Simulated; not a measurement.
ZrO$_{2}$ (fluorite), relaxed and computed with several functionals (plane waves, PAW).

| functional | a (Å) | gap (eV) | B₀ by P(V) fit (GPa) |
|---|---|---|---|
| HSE06 | ___ | ___ | ___ |
| PBE | 5.116 | 3.32 | 236 |
| PBEsol | 5.064 | 3.33 | 255 |
| r²SCAN | 5.089 | 3.89 | 257 |

Question: Complete the blanks.

Answer: 
- HSE06, a (Å): 5.070
- HSE06, gap (eV): 5.02
- HSE06, B₀ by P(V) fit (GPa): 263

Not the usual ambient phase: ZrO2, fluorite. All cells were relaxed under the symmetry of their starts (and spin orders); stability against distortions was not tested throughout. Rows with no word on spin ran without spin polarisation. Scalar-relativistic: spin–orbit coupling is off unless named, which matters more the heavier the elements.

Potentials: the later of the program's two PAW sets.

The program is a plane-wave DFT code.
